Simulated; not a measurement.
A starting guess for ZnSe:

```yaml
crystal:
  lattice:
    - [3.48829, 0.00000, 0.00000]
    - [-1.74415, 3.02095, 0.00000]
    - [0.00000, 0.00000, 3.40440]
  atoms:
    - { symbol: Zn, position: [0.00000, 0.00000, 0.00000] }
    - { symbol: Se, position: [0.66667, 0.33333, 0.50000] }
```

Problem. What pressure does PBE (plane waves, PAW) find here?

Solution. 7.9 GPa.

Problem. Cell and atoms are relaxed under the start's symmetry. What changes?

Solution. The volume grows by 12.5 % and the energy changes by -79 meV/atom; space group P-6m2. Structure at the end of this first relaxation, on a coarse k-mesh:
```yaml
crystal:
  lattice:
    - [3.75654, 0.00000, 0.00000]
    - [-1.87827, 3.25326, 0.00000]
    - [0.00000, 0.00000, 3.30192]
  atoms:
    - { symbol: Zn, position: [0.00000, 0.00000, 0.00000] }
    - { symbol: Se, position: [0.66667, 0.33333, 0.50000] }
```

A made-up cell: these elements were put on the sites of a structure type; neither database checked (COD, Materials Project) lists it. It is not the phase usual at ambient conditions (space group No. 216). Symmetry was held in the PBE relaxation; whether a distortion lowers the energy is not shown.

Potentials: the earlier of the program's two PAW sets.
